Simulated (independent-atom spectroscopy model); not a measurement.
**Ion backscattering of Sr₂SiS₄**

Material: Sr₂SiS₄, density 3.188 g/cm³ (from a DFT-relaxed cell). Simulated ion backscattering from a thin film (Rutherford cross sections with L'Ecuyer screening, mean atomic weights, no energy loss or resonances); ideal resolution, and atoms about as light as the ion give no peak.

Conditions: 2 MeV ⁴He ions, scattering angle 170°.

```
energy (keV)  assignment  relative intensity  kinematic factor  cross section (b/sr)
        1131          Si                 6.6            0.5657                 0.247
        1215           S                34.7            0.6076                 0.326
        1668          Sr               100.0            0.8340                  1.88
```
